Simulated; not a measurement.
Fields on a plane of hypothetical Ti (diamond)

```
CELL_PARAMETERS angstrom
      0.00000     2.83954     2.83954
      2.83954     0.00000     2.83954
      2.83954     2.83954     0.00000
ATOMIC_POSITIONS crystal
  Ti 0.25000 0.25000 0.25000
  Ti 0.00000 0.00000 0.00000
```

The slice is a {100} plane (indices of the conventional cell) through the point (0.250, 0.250, 0.250) (fractional), spanned by u = [100] and v = [0 1 -1] in vectors of this cell: u (4.02 Å) and v (4.02 Å, at 90° to u). It covers one period; positions are fractions (u, v).

Atoms on it: Ti at (0.00, 0.00).

Method: PBE (plane waves to 420 eV, PAW, scalar-relativistic). k mesh 14×14×14. Near the nuclei the fields are pseudised (PAW); where an atom keeps semicore shells as valence, they peak there. Ti is run without spin polarisation. Ti was placed on the diamond prototype; in this space group it isn't among the measured cells at hand, so it is a hypothetical phase, unless it forms under other conditions; titanium is hcp (space group No. 194) at ambient conditions and bcc (No. 229) at high temperature. Ti was relaxed with its symmetry unable to fall.

```
|xxxxxxxxxxxx    ..--==========--..    xxxxxxxxxx|
|xxxxxxxxxxxx    ::--==========--::    xxxxxxxxxx|
|xxxxxxxxxxxx  ..--==++++++++++==--..  xxxxxxxxxx|
|xxxxxxxxxx    ::==++**********++==::    xxxxxxxx|
|xxxxxxxx    ::==++****######****++==::    xxxxxx|
|          ::==++**##############**++==::        |
|      ..::==++**##%%%%%%%%%%%%%%##**++==::..    |
|....::--==++**##%%%%%%@@@@@@%%%%%%##**++==--::..|
|------==++**##%%%%@@@@@@@@@@@@@@%%%%##**++==----|
|--====++****##%%%%@@@@@@@@@@@@@@%%%%##****++====|
|======++**####%%@@@@@@@@@@@@@@@@@@%%####**++====|
|======++**####%%@@@@@@@@@@@@@@@@@@%%####**++====|
|======++**####%%@@@@@@@@@@@@@@@@@@%%####**++====|
|--====++****##%%%%@@@@@@@@@@@@@@%%%%##****++====|
|------==++**##%%%%@@@@@@@@@@@@@@%%%%##**++==----|
|....::--==++**##%%%%%%@@@@@@%%%%%%##**++==--::..|
|      ..::==++**##%%%%%%%%%%%%%%##**++==::..    |
|          ::==++**##############**++==::        |
|xxxxxxxx    ::==++****######****++==::    xxxxxx|
|xxxxxxxxxx    ::==++**********++==::    xxxxxxxx|
|xxxxxxxxxxxx  ..--==++++++++++==--..  xxxxxxxxxx|
|xxxxxxxxxxxx    ::--==========--::    xxxxxxxxxx|
|xxxxxxxxxxxx    ..--==========--..    xxxxxxxxxx|
|xxxxxxxxxxxx    ..----======----..    xxxxxxxxxx|
```
Scale: ten equal steps from 1.00 (start of ' ') to 9.15 (end of '@'), in the order ' .:-=+*#%@'. Values: electrostatic potential energy of an electron, from the cell's mean, in eV. The map has 24 points along u (two characters each, u = 0 at the left) and 24 along v (v = 0 in the bottom row). Points within 1 Å of a nucleus are blanked (x), as the pseudised field means little there. Values under 1 eV are set to 1. The zero, the cell's mean, hangs on the PAW cores.

```
|xxx@%=  .:-:::-:.  =%@xx|
|xxx@#:  :--:::--:  :#@xx|
|@@@%=.  :---:---:  .=%@@|
|@%#=.  .-=-----=-.  .=#%|
|==:.  .:-=-----=-:.  .:=|
|     .:-==-----==-:.    |
|    .:-===-:::-===-:.   |
|..::--===-:::::-===--::.|
|::--====-::...::-====--:|
|--------::.. ..::-------|
|:::----::..   ..::----::|
|::::---::.     .::---:::|
|:::----::..   ..::----::|
|--------::.. ..::-------|
|::--====-::...::-====--:|
|..::--===-:::::-===--::.|
|    .:-===-:::-===-:.   |
|     .:-==-----==-:.    |
|==:.  .:-=-----=-:.  .:=|
|@%#=.  .-=-----=-.  .=#%|
|@@@%=.  :---:---:  .=%@@|
|xxx@#:  :--:::--:  :#@xx|
|xxx@%=  .:-:::-:.  =%@xx|
|xxx@@=  .:-:::-:.  =@@xx|
```
Scale: ten equal steps from 0.15 (start of ' ') to 0.63 (end of '@'), in the order ' .:-=+*#%@'. Values: electron localisation function (ELF). The map has 24 points along u (one character each, u = 0 at the left) and 24 along v (v = 0 in the bottom row). Points within 0.5 Å of a nucleus are blanked (x), as the pseudised field means little there.
